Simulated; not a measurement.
Is this RuRh2 structure a true minimum?

The cell was found from a structure generator's guess, not taken from experiment.

Method: DFT PBE, scalar-relativistic, plane waves, PAW. Cutoff 420 eV; k points 12×12×18 on the computed 3-atom cell (Γ-centred); Gaussian smearing, width 0.10 eV; no spin polarisation.

The cell below (3 atoms, space group P6/mmm (No. 191)) is relaxed within its symmetry.

```
CELL_PARAMETERS angstrom
4.31926 0.00000 0.00000
-2.15963 3.74059 0.00000
0.00000 0.00000 2.64670
ATOMIC_POSITIONS crystal
Ru 0.00000 0.00000 0.00000
Rh 0.33333 0.66667 0.50000
Rh 0.66667 0.33333 0.50000
```

For the test a repeat of it with 6 atoms (edges 4.32, 4.32, 5.29 Å) was strained at random (σ = 1.5 % a component), the atoms were moved at random (σ = 0.15 Å), and all was relaxed again on a coarse 6×6×4 mesh (in the run’s order of axes) with 0.20 eV smearing, with no symmetry imposed.

The cell is a metal run without spin; a magnetic state may lie lower.

Question: What happens?

Answer: It returns, within 1 meV/atom of the unmoved cell on that mesh and with the same symmetry when read at 0.1 Å. So it is stable against the distortions that fit this cell and that this random move excites. Modes that don't fit the cell aren't tested.

Wall-clock times, where recorded: PBE single point (6 atoms), 5.1 s; PBE cell relaxation (2 runs, 3 to 6 atoms), 62 s to 4.2 min each. They ran on one thread of Arm Neoverse V1. The times give a sense of scale, and aren't a controlled comparison. The hosts were shared with other jobs. The program was a development build.
